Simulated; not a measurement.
A starting guess for ZrC:

```yaml
crystal:
  lattice:
    - [0.00000, 2.36500, 2.36500]
    - [2.36500, 0.00000, 2.36500]
    - [2.36500, 2.36500, 0.00000]
  atoms:
    - { symbol: C, position: [0.00000, 0.00000, 0.00000] }
    - { symbol: Zr, position: [0.50000, 0.50000, 0.50000] }
```

### Question
What pressure does DFT-r²SCAN with PAW potentials find here?

### Answer
-2.6 GPa.

### Question
Cell and atoms are relaxed under the start's symmetry. What changes?

### Answer
The volume shrinks by 1.2 % and the energy changes by -1 meV/atom; space group Fm-3m. Structure at the end of this first relaxation, on a coarse k-mesh:
```yaml
crystal:
  lattice:
    - [0.00000, 2.35589, 2.35589]
    - [2.35589, 0.00000, 2.35589]
    - [2.35589, 2.35589, 0.00000]
  atoms:
    - { symbol: C, position: [0.00000, 0.00000, 0.00000] }
    - { symbol: Zr, position: [0.50000, 0.50000, 0.50000] }
```

The r²SCAN relaxation kept the symmetry of its start. The run is not spin-polarised.

Potentials: the later of the program's two PAW sets.
